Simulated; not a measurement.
Li (9R (Sm type), R-3m) is relaxed with r²SCAN (plane waves, PAW). What lattice parameters of the conventional cell result?

a = 3.095 Å, c = 22.771 Å.

Give the free coordinates with the occupied sites.

In one choice of origin and axes:

```csv
atom,site,symmetry,x,y,z
Li,6c,3m,0.0000,0.0000,0.2222
Li,3a,-3m,0.0000,0.0000,0.0000
```

The workflow started from a Materials Project entry (that database holds measured and hypothetical structures alike); the Crystallography Open Database files this formula in space group No. 166, but the cells were not matched. It is not the phase usual at ambient conditions (space group No. 229). The cell was relaxed with r²SCAN under the symmetry of its start; whether a distortion lowers the energy is not shown. Axis ratios of metals converge slowly with the k-mesh, so a and c are less sure than the volume.

Potentials: the later of the program's two PAW sets.
